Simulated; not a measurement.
CsZn4P3 in space group P4/mmm (No. 123; Cs on 1b, Zn on 4i, P on 2h, P on 1a) at seven volumes, DFT-r²SCAN with PAW potentials, shape and atoms relaxed at each. One row is withheld.

| V (Å³/atom) | P (GPa) | gap on the k-mesh (eV) |
|---|---|---|
| 19.509 | 5.01 | 0.40 |
| 20.153 | 3.06 | 0.40 |
| 20.796 | 1.39 | 0.40 |
| 21.439 | 0.00 | 0.39 |
| 22.082 | -1.15 | 0.37 |
| 22.725 | -2.11 | 0.35 |
| 23.368 | ? | ? |

Fit the shown pressures and predict the withheld one.

P = (3/2)B₀(x^(7/2) − x^(5/2))[1 + (3/4)(B′ − 4)(x − 1)] with x = (V₀/V)^(2/3). Least squares on the six rows gives V₀ = 21.444 Å³/atom, B₀ = 42.1 GPa, B′ = 4.90. At V = 23.368, x = 0.9443 and P = -2.93 GPa. The run itself gave -2.90 GPa.

Do the same for the gap.

A parabola in y = ln(V/V₀) gives E_g = 0.39 + (-0.5)y + (-4)y² eV; at y = 0.0859 that is 0.32 eV. The run gave 0.32 eV.

The first step of the workflow began from a Materials Project structure, measured or hypothetical; the Crystallography Open Database files this formula in space group No. 123, but the cells were not matched. Whether it is the stable phase at ambient conditions was not checked. The r²SCAN relaxation kept the symmetry of its start; its stability against distortions is not shown here. Spin–orbit coupling is left out wherever it is not named.

Potentials: the later of the program's two PAW sets.
